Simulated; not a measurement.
CdIn₂O₄ (spinel, Fd-3m) at seven volumes, DFT-PBE with PAW potentials, atoms relaxed at each in a fixed cubic cell. One row is withheld.

```csv
V (Å³/atom),P (GPa),gap on the k-mesh (eV)
13.138,?,?
13.571,9.03,1.17
14.004,4.12,1.04
14.437,0.01,0.92
14.871,-3.44,0.80
15.304,-6.37,0.69
15.737,-8.82,0.58
```

Question: Fit the shown pressures and predict the withheld one.

Answer: Third-order Birch–Murnaghan: P = (3/2)B₀(x^(7/2) − x^(5/2))[1 + (3/4)(B′ − 4)(x − 1)] with x = (V₀/V)^(2/3). Least squares on the six rows gives V₀ = 14.439 Å³/atom, B₀ = 125.6 GPa, B′ = 4.76. At V = 13.138, x = 1.0650 and P = 14.86 GPa. The run itself gave 14.86 GPa.

Question: Do the same for the gap.

Answer: A parabola in y = ln(V/V₀) gives E_g = 0.92 + (-4.0)y + (1)y² eV; at y = -0.0944 that is 1.30 eV. The run gave 1.30 eV.

The cell was relaxed with PBE under the symmetry of its start. Spin–orbit coupling is left out wherever it is not named.

Potentials: the later of the program's two PAW sets.
